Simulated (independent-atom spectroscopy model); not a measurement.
# X-ray reflectivity of ZnSe / SiO₂

Model calculation of the specular X-ray reflectivity by Parratt recursion with Névot-Croce roughness and Henke factors; no beam divergence or background; θ is the grazing angle of incidence, not 2θ. Photon energy 8047.8 eV; layers from the top.

```csv
layer,density (g/cm³),thickness (nm),roughness of its top (nm)
ZnSe,4.88,2.19,0.17
SiO₂,2.2,substrate,0.25
```

(θ (°), log₁₀ R): (0.100, -0.01), (0.150, -0.02), (0.200, -0.04), (0.250, -0.81), (0.300, -1.21), (0.350, -1.47), (0.400, -1.67), (0.450, -1.83), (0.500, -1.97), (0.550, -2.10), (0.600, -2.21), (0.650, -2.32), (0.700, -2.42), (0.750, -2.52), (0.800, -2.61), (0.850, -2.71), (0.900, -2.80), (0.950, -2.89), (1.000, -2.98), (1.050, -3.07), (1.100, -3.16), (1.150, -3.25), (1.200, -3.34), (1.250, -3.43), (1.300, -3.53), (1.350, -3.63), (1.400, -3.73), (1.450, -3.83), (1.500, -3.94), (1.550, -4.05), (1.600, -4.16), (1.650, -4.28), (1.700, -4.40), (1.750, -4.53), (1.800, -4.65), (1.850, -4.77), (1.900, -4.88), (1.950, -4.98), (2.000, -5.06), (2.050, -5.12)

The reflectivity stays below one half from 0.25° on. Away from its ends the grid shows no minima deeper than 0.02 in log₁₀ R, and log₁₀ R is -5.1 at 2.05°.
